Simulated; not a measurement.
## Formation energy of CrB-type RaSe

The computed numbers are results of PBE, scalar-relativistic (no spin polarisation) in a plane-wave PAW code at 600 eV, 6×6×4 k-mesh, Gaussian smearing of 0.05 eV; PAW files: the program's generated set soft_2.

This is a trial structure: the heavier alkaline earths' oxides and chalcogenides take the rock-salt structure.

Symmetry: Cmcm, No. 63, orthorhombic system. The conventional cell has a = 4.418 Å, b = 12.985 Å, c = 5.228 Å, α = 90.00°, β = 90.00°, γ = 90.00°. Ra (site symmetry m2m) is surrounded by 5 Se at 3.34 to 3.42 Å. Se (site symmetry m2m) is surrounded by 5 Ra at 3.34 to 3.42 Å. (Neighbours are counted to 15 % beyond the shortest distance.)

The elements were computed in their standard states with the same datasets, cutoff and functional (metals past bismuth relaxed, though not below 94.5 % of their measured volumes, the rest of the way estimated from pressure and bulk modulus). Total energies depend on the potentials used, so only differences within one code and one set of settings carry meaning.

Energy of the relaxed cell (4 atoms, smearing extrapolated to zero): -41661.794 eV. Elements, in eV/atom: Ra -15358.192, Se -5469.080.

What is the formation energy?

[-41661.794 − (2 × -15358.192 + 2 × -5469.080)] / 4 = -1.81 eV/atom, or -175 kJ per mole of atoms.

The value is for 0 K, without zero-point energy. Uncorrected semilocal values for oxides, chalcogenides and halides often miss by tenths of an eV an atom. A negative value shows stability against the elements alone, not against other compounds or structures.

Bader charges against formal ones: Ra +1.39 (+2), Se −1.39 (−2). The cations give up 70 % of the formal charge; Bader charges stay under formal ones because the anions' density reaches into the cations' basins.

Formal charges Ra²⁺, Se²⁻ balance and leave closed shells on every ion, so a band insulator is expected, and the gap is 2.09 eV.

Kohn–Sham gaps of semilocal functionals lie under measured ones, often by a third or more. For elements this heavy, spin–orbit coupling would shift levels and gaps; it isn't included here.

Wall-clock times with 4 atoms in the input, where recorded: PBE fixed-volume relaxation (7 runs), 41 to 80 s each; PBE single point, 62 s. They ran on 2 threads (processor not recorded). The times give a sense of scale, and aren't a controlled comparison. The program was a development build.
